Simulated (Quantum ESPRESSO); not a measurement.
## How field gradients follow strain in CdHClO (P6₃mc)

```xyz
8
Lattice="3.7349 0.0000 0.0000 -1.8675 3.2346 0.0000 0.0000 0.0000 10.4195" Properties=species:S:1:pos:R:3 pbc="T T T"
Cd     1.8675     1.0782     5.1284
Cd     0.0000     2.1564    10.3382
H      0.0000     0.0000     3.3178
H      0.0000     0.0000     8.5276
Cl     1.8675     1.0782     1.6227
Cl     0.0000     2.1564     6.8325
O      0.0000     0.0000     4.3058
O      0.0000     0.0000     9.5155
```
The geometry is a computed Materials Project entry, not a measured one. It is CdHClO in P6₃mc; whether this form has been observed was not checked. Stability against distortions was not tested. Forces on the atoms reach 0.45 eV/Å at this level.

Isotropic strain: all lattice vectors are scaled together, so the volume changes by about three times as much; fractional positions kept.

Method: field gradients by PBE PAW (JTH datasets; density from pw.x of a modified build of Quantum ESPRESSO, gradients reconstructed from it by a script), 30 Ha, k-mesh 7×7×3 through Γ. Values are those of the named site's first atom. Cores are frozen. Against all-electron runs on small test molecules, this scheme's |Vzz| missed by −3 to +1 % on H, −3 to −9 % on Cl, −2 to +6 % on O. Cd had no test against all-electron runs. The structure is static (0 K, no zero-point motion).

Unchanged cell: Vzz Cd (a.u.) = 0.625, Vzz H (a.u.) = 0.382, Vzz Cl (a.u.) = 0.212, Vzz O (a.u.) = 0.943.

How do these values move along the path (lattice scale factor: 0.98, 1.02)?


```csv
lattice scale factor,Vzz Cd (a.u.),Vzz H (a.u.),Vzz Cl (a.u.),Vzz O (a.u.)
0.98,0.691,0.438,0.202,0.917
1,0.625,0.382,0.212,0.943
1.02,0.567,0.333,0.223,0.969
```
